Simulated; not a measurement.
WAs4Si2:
```yaml
crystal:
  lattice:
    - [3.62344, 0.00000, 0.00000]
    - [-1.81172, 3.13799, 0.00000]
    - [0.00000, 0.00000, 46.00000]
  atoms:
    - { symbol: As, position: [0.33333, 0.66667, 0.39219] }
    - { symbol: Si, position: [0.66667, 0.33333, 0.41634] }
    - { symbol: As, position: [0.66667, 0.33333, 0.46758] }
    - { symbol: W, position: [0.00000, 0.00000, 0.50000] }
    - { symbol: As, position: [0.66667, 0.33333, 0.53242] }
    - { symbol: Si, position: [0.66667, 0.33333, 0.58366] }
    - { symbol: As, position: [0.33333, 0.66667, 0.60781] }
```
Free-standing layer in the xy plane with vacuum along z and no interaction between images.

Relaxed with PBE.

Q: All from PBE (plane waves, PAW), unless another level is named. Give the gap with spin–orbit coupling.

A: 0.20 eV.

Q: And the band gap?

A: 0.49 eV (direct).

Q: And the valence-band maximum?

A: at K.

Space group P-6m2 (MA2Z4 (prismatic core, outer Z over the empty site)-type). The layer was typed in or built on a layer type; whether it exists free-standing was not checked. Symmetry was held in the PBE relaxation; whether a distortion lowers the energy is not shown. No spin polarisation was allowed. Scalar-relativistic: spin–orbit coupling is off unless named, which matters more the heavier the elements.

Potentials: the later of the program's two PAW sets.
